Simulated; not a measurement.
Input file for the program:

Input:
```yaml
crystal:
  lattice:
    - [4.066436, 0.0, 0.0]
    - [0.0, 4.066436, 0.0]
    - [0.0, 0.0, 4.066436]
  atoms:
    - { symbol: Al, position: [0.0, 0.5, 0.5] }
    - { symbol: Al, position: [0.5, 0.5, 0.0] }
    - { symbol: Al, position: [0.5, 0.0, 0.5] }
    - { symbol: Sc, position: [0.0, 0.0, 0.0] }
kpoints:
  mp_grid: { grid: [8, 8, 8] }
basis: { xc_grid: 2 }
hamiltonian:
  xc: pbesol
  pseudopotentials: { kind: paw }
scf:
  occupations: { method: gaussian, width: 0.1 }
relax:
  f_tol: 0.02
  max_steps: 150
  cell: {}
output: { eigenvalues: true }
```

Output (shortened):

```
Pseudopotential: Al, paw, valence charge 3
Pseudopotential: Sc, paw, valence charge 11
Functional definition: PBEsol
Crystal: 4 atoms, lattice volume = 67.242 Å³
Basis set: ecut = 420 eV, 1357 PW (Γ), exchange–correlation on 60×60×60 points (8 copies of the dense FFT grid, shifted against one another)
Bands: 14, of which v1, the nominal top of the filled ones, is band 10 counted from 1 (9 counted from 0)
Symmetry: 48 space group operations
Space group: Pm-3m (ITA 221), of the structure as read, at distance tolerance 4.1e-5 Å
k-points: 35 of 512
SCF iter   1: F=—  HF=-3686.914873 eV  |F-HF|=—  |Δ(HF+E_count)|=         —  Δρ=3.31e-3  dr2=2.20e-2  ethr=1.77e-3  ⟨swp⟩=5.3  Hψ=2815  notcnv=0
preconditioner: auto → Kerker (q_TF=auto, 2.229 Å⁻¹)
SCF iter   2: F=—  HF=-3686.910462 eV  |F-HF|=—  |Δ(HF+E_count)|=   4.41e-3  Δρ=2.02e-3  dr2=6.68e-3  ethr=1.10e-4  ⟨swp⟩=1.0  Hψ=770  notcnv=0
SCF iter   3: F=—  HF=-3686.908401 eV  |F-HF|=—  |Δ(HF+E_count)|=   2.06e-3  Δρ=4.70e-4  dr2=3.49e-4  ethr=3.34e-5  ⟨swp⟩=2.6  Hψ=804  notcnv=0
SCF iter   4: F=—  HF=-3686.908313 eV  |F-HF|=—  |Δ(HF+E_count)|=   8.76e-5  Δρ=1.20e-4  dr2=1.16e-5  ethr=1.74e-6  ⟨swp⟩=2.1  Hψ=677  notcnv=0
SCF iter   5: F=—  HF=-3686.908384 eV  |F-HF|=—  |Δ(HF+E_count)|=   7.12e-5  Δρ=2.70e-5  dr2=3.13e-7  ethr=5.78e-8  ⟨swp⟩=2.3  Hψ=682  notcnv=0
SCF iter   6: F=-3686.908384 eV  HF=-3686.908384 eV  |F-HF|=1.66e-9  |Δ(HF+E_count)|=   5.70e-9  Δρ=3.48e-6  dr2=5.65e-9  ethr=5.00e-10  ⟨swp⟩=5.2  Hψ=2006  notcnv=0
SCF 1 converged in 6 iterations: F = -3686.908384 eV  dr2 = 5.65e-9
relax step   1: F+E_penalty+E_count = -3686.90838422 eV  Δ(F+E_penalty+E_count) = +0.000e0 eV  max|allowed force component| = 0.0 eV/Å  Δτ_max = 0.0000 Å  P = +0.365 GPa  Ω = 67.242 Å³  (6 SCF iters, dr2 threshold 1.00e-7 eV, accepted)
Crystal: 4 atoms, lattice volume = 67.679 Å³
iter 1 solved again at ethr=7.29e-7 eV; its pass at ethr=3.10e-3 eV (dr2=1.46e-4 eV) is discarded
SCF iter   1: F=—  HF=-3686.908395 eV  |F-HF|=—  |Δ(HF+E_count)|=         —  Δρ=2.88e-4  dr2=1.52e-4  ethr=7.29e-7  ⟨swp⟩=2.1  Hψ=3360  notcnv=0
preconditioner: auto → Kerker (q_TF=auto, 2.227 Å⁻¹)
SCF iter   2: F=—  HF=-3686.908437 eV  |F-HF|=—  |Δ(HF+E_count)|=   4.19e-5  Δρ=1.33e-4  dr2=2.67e-5  ethr=7.29e-7  ⟨swp⟩=2.1  Hψ=599  notcnv=0
SCF iter   3: F=—  HF=-3686.908426 eV  |F-HF|=—  |Δ(HF+E_count)|=   1.11e-5  Δρ=5.43e-5  dr2=4.46e-6  ethr=1.34e-7  ⟨swp⟩=2.2  Hψ=681  notcnv=0
SCF iter   4: F=-3686.908424 eV  HF=-3686.908424 eV  |F-HF|=8.02e-8  |Δ(HF+E_count)|=   1.58e-6  Δρ=1.28e-5  dr2=1.27e-7  ethr=1.67e-9  ⟨swp⟩=2.6  Hψ=1682  notcnv=0
SCF 2 converged in 4 iterations: F = -3686.908424 eV  dr2 = 1.27e-7
relax step   2: F+E_penalty+E_count = -3686.90842395 eV  Δ(F+E_penalty+E_count) = -3.974e-5 eV  max|allowed force component| = 0.0 eV/Å  Δτ_max = 0.0000 Å  P = -0.231 GPa  Ω = 67.679 Å³  energy of the carried Pulay correction = -1.398e-4 eV  (4 SCF iters, dr2 …
Crystal: 4 atoms, lattice volume = 67.509 Å³
iter 1 solved again at ethr=1.13e-7 eV; its pass at ethr=3.10e-3 eV (dr2=2.27e-5 eV) is discarded
SCF iter   1: F=—  HF=-3686.908533 eV  |F-HF|=—  |Δ(HF+E_count)|=         —  Δρ=1.14e-4  dr2=2.38e-5  ethr=1.13e-7  ⟨swp⟩=2.1  Hψ=3309  notcnv=0
preconditioner: auto → Kerker (q_TF=auto, 2.228 Å⁻¹)
SCF iter   2: F=—  HF=-3686.908603 eV  |F-HF|=—  |Δ(HF+E_count)|=   7.03e-5  Δρ=4.82e-5  dr2=3.58e-6  ethr=1.13e-7  ⟨swp⟩=2.1  Hψ=591  notcnv=0
SCF iter   3: F=—  HF=-3686.908601 eV  |F-HF|=—  |Δ(HF+E_count)|=   1.54e-6  Δρ=2.00e-5  dr2=6.37e-7  ethr=1.79e-8  ⟨swp⟩=2.2  Hψ=679  notcnv=0
SCF iter   4: F=-3686.908601 eV  HF=-3686.908601 eV  |F-HF|=1.22e-8  |Δ(HF+E_count)|=   2.28e-7  Δρ=5.13e-6  dr2=1.99e-8  ethr=6.65e-10  ⟨swp⟩=4.0  Hψ=1521  notcnv=0
SCF 3 converged in 4 iterations: F = -3686.908601 eV  dr2 = 1.99e-8
relax step   3: F+E_penalty+E_count = -3686.90860120 eV  Δ(F+E_penalty+E_count) = -1.772e-4 eV  max|allowed force component| = 0.0 eV/Å  Δτ_max = 0.0000 Å  P = -0.001 GPa  Ω = 67.509 Å³  energy of the carried Pulay correction = -8.559e-5 eV  (4 SCF iters, dr2 …
Crystal: 4 atoms, lattice volume = 67.509 Å³
iter 1 solved again at ethr=1.61e-8 eV; its pass at ethr=3.10e-3 eV (dr2=3.22e-6 eV) is discarded
SCF iter   1: F=—  HF=-3686.908601 eV  |F-HF|=—  |Δ(HF+E_count)|=         —  Δρ=7.70e-6  dr2=1.87e-8  ethr=1.61e-8  ⟨swp⟩=2.9  Hψ=4097  notcnv=0
preconditioner: auto → Kerker (q_TF=auto, 2.228 Å⁻¹)
SCF iter   2: F=—  HF=-3686.908678 eV  |F-HF|=—  |Δ(HF+E_count)|=   7.64e-5  Δρ=4.17e-6  dr2=6.20e-9  ethr=9.34e-11  ⟨swp⟩=2.1  Hψ=741  notcnv=0
SCF iter   3: F=—  HF=-3686.908678 eV  |F-HF|=—  |Δ(HF+E_count)|=   5.36e-9  Δρ=7.76e-7  dr2=6.43e-10  ethr=3.10e-11  ⟨swp⟩=2.7  Hψ=759  notcnv=0
SCF iter   4: F=—  HF=-3686.908678 eV  |F-HF|=—  |Δ(HF+E_count)|=  1.11e-10  Δρ=3.68e-7  dr2=9.36e-11  ethr=3.21e-12  ⟨swp⟩=2.4  Hψ=745  notcnv=0
SCF iter   5: F=-3686.908678 eV  HF=-3686.908678 eV  |F-HF|=1.77e-11  |Δ(HF+E_count)|=  2.41e-11  Δρ=1.63e-7  dr2=2.10e-11  ethr=1.00e-12  ⟨swp⟩=4.0  Hψ=1449  notcnv=0
SCF 4 converged in 5 iterations: F = -3686.908678 eV  dr2 = 2.10e-11
relax step   4: F+E_penalty+E_count = -3686.90867774 eV  Δ(F+E_penalty+E_count) = -7.654e-5 eV  max|allowed force component| = 0.0 eV/Å  Δτ_max = 0.0000 Å  P = +0.001 GPa  Ω = 67.509 Å³  stress off target by 6.70e-4 GPa  SCF on the basis re-selected at this …
basis re-selected at this cell: Δ(F+E_penalty+E_count) = -7.654e-5 eV, ΔP = +0.002 GPa vs the last step
the relaxation is at rest under the 48 symmetry operations that the run kept from its start: a minimum is not shown …
SCF converged after 5 iterations
Stability not checked: this state was not tested for a lower state beside it, because too few of the mixer's solves of this state at the end of the SCF gave a …
Free energy (F): -3686.908678 eV
Harris-Foulkes:  -3686.908678 eV  (|F-HF|=1.77e-11)
Internal energy: -3686.900935 eV  (E = F + TS)
E sigma→0 (E₀):  -3686.904807 eV
Entropy (-TS):   -0.007742 eV (-1.936 meV/atom)
Fermi energy:    9.325259 eV
--- Per-component energies (eV) ---
  E_band       = -122.635057
  E_kinetic    = 333.952468
  E_local      = -1003.010668  (includes V_loc(G=0)·N_el)
  E_nonlocal   = 116.238590
  E_hartree    = 388.500343
  E_xc         = -223.407328
  E_vxc        = -218.516411  (∫ρ·V_xc dr)
  E_paw        = -2297.289019  (= ΣΔE_a)
  E_vpaw       = -128.299568  (= ΣTr[D̂ρ^β])
  E_aug_tail   = 0.000001  (compensation charges beyond the density's cutoff)
  E_ewald      = -1002.071766
  E_core_change = 0.186442  (= ΣΔE_core)
  E_smearing   = -0.007742  (= −TS)
  E_closure    =  0.000000  (closes the sum)
  Σ components = -3686.908678   (vs F -3686.908678, Δ=0.00e0)
  [band-id]    e_kinetic+e_local+e_nonlocal+2·e_hartree+e_vxc+e_vpaw+e_augmentation_tail = -122.634901   (vs E_band -122.635057, Δ=1.56e-4)
--- Forces (eV/Å), atoms counted from 1 ---
  atom   1  Al     0.00000000     0.00000000     0.00000000
  atom   2  Al     0.00000000     0.00000000     0.00000000
  atom   3  Al     0.00000000     0.00000000     0.00000000
  atom   4  Sc     0.00000000     0.00000000     0.00000000
  max |Σ_I F_I| component: 0.0 eV/Å
--- Stress (GPa, compression-positive) ---
        0.000670       0.000000       0.000000
        0.000000       0.000670       0.000000
        0.000000       0.000000       0.000670
  P = ⅓ Tr σ = 0.0007 GPa (0.007 kbar)
--- Band table (eV; the first three rows and the last of 35) ---
  k-point 0: bands = ["-39.4006", "-18.2052", "-18.2052", "-18.2052", "-0.7749", "6.6643", "6.6643", "7.4912", "7.4912", "7.4912", "10.5155", "10.6097", "10.6097", "10.6097"]
  k-point 1: bands = ["-39.4004", "-18.2104", "-18.2048", "-18.2048", "-0.6298", "5.6118", "6.7768", "7.5067", "7.5067", "8.1659", "10.5291", "10.5291", "10.6555", "11.0996"]
  k-point 2: bands = ["-39.3999", "-18.2228", "-18.2038", "-18.2038", "-0.2020", "4.1545", "7.0963", "7.5394", "7.5394", "8.9598", "10.3915", "10.3915", "10.7721", "11.7916"]
  k-point 34: bands = ["-39.3966", "-18.2307", "-18.2307", "-18.2307", "4.4924", "4.4924", "4.4924", "4.7808", "6.3450", "6.3450", "6.3450", "10.2489", "11.9420", "11.9420"]
--- Relaxed structure (3 steps of the walk, 3 accepted, 1 SCFs on fresh bases) ---
  F+E_penalty+E_count = -3686.90867774 eV   max|allowed force component| = 0.0 eV/Å   (the final SCF, on the basis selected at the relaxed cell)
  cell:  # Å, volume = 67.5094 Å³
    - [4.07181495657813, 0.0, 0.0]
    - [0.0, 4.07181495657813, 0.0]
    - [0.0, 0.0, 4.07181495657813]
  atoms:
    - { symbol: Al, position: [0.0, 0.49999999999999994, 0.49999999999999994] }
    - { symbol: Al, position: [0.49999999999999994, 0.49999999999999994, -1.9778458854682248e-49] }
    - { symbol: Al, position: [0.49999999999999994, 0.0, 0.49999999999999994] }
    - { symbol: Sc, position: [0.0, 0.0, 2.523934100217987e-49] }
```

Cost: around 7 core-seconds (rough) on shared cores.

The PBEsol relaxation kept the symmetry of its start. No spin polarisation was allowed.

Potentials: the later of the program's two PAW sets.

The program is a plane-wave DFT code.
